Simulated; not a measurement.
RbGdSe2:
```
RbGdSe2
1.0
    2.13486     1.23256     7.94898
   -2.13486     1.23256     7.94898
    0.00000    -2.46513     7.94898
Rb Gd Se
1 1 2
Direct
  0.00000   0.00000   0.00000
  0.50000   0.50000   0.50000
  0.76752   0.76752   0.76752
  0.23248   0.23248   0.23248
```

Relaxed with r²SCAN. The run started spin-polarised and ended ferromagnetic.

Problem. Give charges and volumes of the independent atoms from Bader basins, plane-wave PAW r²SCAN.

Solution. 

```
atom  Bader charge (e)  Bader volume (Å³)
----  ----------------  -----------------
Rb1              +0.79               28.8
Gd2              +1.89               17.9
Se3              -1.34               39.4
```

Space group R-3m. The first step of the workflow began from a Materials Project structure, measured or hypothetical; the Crystallography Open Database files this formula in space group No. 166, but the cells were not matched. Its standing as an ambient phase is unchecked. The r²SCAN relaxation kept the symmetry of its start; whether a distortion lowers the energy is not shown. Magnetic state: ferromagnetic, which is not the lowest found: of 4 collinear orders compared on coarse meshes, two antiferromagnetic ones came out lower by less than 1 meV/atom. Caveat: open 4f shells can settle in a state that is not the lowest. Other orbital occupations within this spin state were not tried. No Hubbard U is applied. Scalar-relativistic: spin–orbit coupling is off unless named, which matters more the heavier the elements.

Potentials: the later of the program's two PAW sets.
